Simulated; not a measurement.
According to plane-wave PAW PBEsol, SiGe3 in the tetragonal phase (P-4m2; Si on 1a, Ge on 2g, Ge on 1c) relaxes to a = 3.967 Å, c = 5.594 Å. Si has 4 nearest neighbours from 2.41 Å (tetrahedral); Ge on 2g has 4 nearest neighbours from 2.41 Å (tetrahedral); Ge on 1c has 4 nearest neighbours from 2.45 Å (tetrahedral). Against the elements it lies at 0.013 eV/atom, with no fitted shifts.

It is gapped at this level: 0.22 eV (indirect). The valence maximum lies at Γ and the conduction minimum at R (2 equivalent valleys). HSE06 on the same cell gives 0.94 eV. Gap from PBEsol with spin–orbit coupling: 0.14 eV. The electron mass is 0.069, 0.099, 0.20 mₑ (principal values).

An equation-of-state fit gives a bulk modulus of 74.0 GPa. The relaxed-ion elastic constants in GPa are C11 = 154, C12 = 22.3, C13 = 48.5, C33 = 126, C44 = 64.9, C66 = 39.7. The elastic constants imply a Debye temperature near 398 K. Perturbation theory gives ε∞ = 17.7 (xx = yy), 17.5 (zz). Born charges are Si -0.01, Ge -0.08 to +0.17 e. Without the LO–TO term the highest mode at Γ lies at 392 cm^-1.

The start of the workflow was typed in or built on a structure type; neither database checked (COD, Materials Project) lists it. Whether it is the stable phase at ambient conditions was not checked. The cell was relaxed with PBEsol under the symmetry of its start; of distortions, only those at the zone centre were tested. The references are the lowest solids computed at this level, not always the standard phases. Spin–orbit coupling is left out wherever it is not named.

Potentials: the earlier of the program's two PAW sets. The files were generated under PBE; for other functionals the program regenerates the frozen cores, and for LDA and PBEsol the local potential too.
